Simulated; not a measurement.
BPO4:
Space group I-4 (No. 82); a = b = 4.352 Å, c = 6.660 Å, α = β = γ = 90.00°

```csv
atom,site,symmetry,x,y,z
P,2a,-4..,0.0000,0.0000,0.0000
B,2c,-4..,0.0000,0.5000,0.2500
O,8g,1,0.1386,0.2586,0.1269
```
(The calculation used a cell of 6 atoms; values per cell refer to that cell.)

Relaxed at zero pressure with DFT-r²SCAN with PAW potentials.

The volume is raised by 3 % and shape and atoms relax at that volume. What pressure results, and how do the axes share the change?

-1.7 GPa; a 1.4 %, b 1.4 %, c 0.2 %; the energy rises by 2 meV/atom.

The gap sampled on the k-mesh is 8.27 eV before. And after?

8.14 eV.

Give the new structure.


Space group I-4 (No. 82); a = 4.4122 Å, b = 4.4122 Å, c = 6.6752 Å, α = 90.00°, β = 90.00°, γ = 90.00°

| atom | site | symmetry | x | y | z |
|---|---|---|---|---|---|
| P | 2a | -4.. | 0.0000 | 0.0000 | 0.0000 |
| B | 2c | -4.. | 0.0000 | 0.5000 | 0.2500 |
| O | 8g | 1 | 0.1310 | 0.2582 | 0.1269 |

The phase is kept; no other phase was compared at this pressure.

The workflow started from an entry of the Crystallography Open Database (COD), which files this formula under 2 space groups. Its standing as an ambient phase is unchecked. The r²SCAN relaxation kept the symmetry of its start; its stability against distortions is not shown here.

Potentials: the later of the program's two PAW sets.
